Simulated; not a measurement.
In₄Ru and its competing phases

Theory: DFT PBE, scalar-relativistic, plane waves, PAW. All cells share a 420 eV cutoff and Γ-centred k meshes spaced at most about 0.3 Å⁻¹ (about 0.25 or finer for metals, 2π included). No spin polarisation.

Formation energies are uncorrected and refer to the elements' standard structures at the same level.

All energies are static (0 K, no zero-point motion).

The competitors are the elements and 2 reference phases of this chemical system (from databases or known types: In3Ru, InRu), relaxed at the same level; other known phases may be missing.

The candidate was reached from: Hg4Pt type (Im-3m).

```cif
data_structure
_symmetry_space_group_name_H-M 'Im-3m'
_symmetry_Int_Tables_number 229
_cell_length_a 6.2737
_cell_length_b 6.2737
_cell_length_c 6.2737
_cell_angle_alpha 90.000
_cell_angle_beta 90.000
_cell_angle_gamma 90.000
_cell_volume 246.93
loop_
_atom_site_label
_atom_site_type_symbol
_atom_site_symmetry_multiplicity
_atom_site_Wyckoff_symbol
_atom_site_fract_x
_atom_site_fract_y
_atom_site_fract_z
_atom_site_occupancy
In1 In 8 c 0.25000 0.25000 0.25000 1
Ru1 Ru 2 a 0.00000 0.00000 0.00000 1
```

Task: Is it stable, and against what?

Result: Not stable. Its formation energy is -0.020 eV/atom. The lowest competing mixture at this composition is this:

| phase | space group | source | share of atoms | ΔE_f (eV/atom) |
| --- | --- | --- | --- | --- |
| In | - | element | 0.2000 | -0.0017 |
| In3Ru | P4_2/mnm (No. 136) | Materials Project | 0.8000 | -0.141 |

The lowest database cell of In (-0.0017) lies slightly below the reference, hence the non-zero entry.

The mixture lies at -0.113 eV/atom, and the candidate lies 93 meV/atom above it. The candidate matches no cell in the subsets of the Crystallography Open Database and the Materials Project at hand. It is metastable at best. Whether it is a true minimum wasn't tested by phonons.
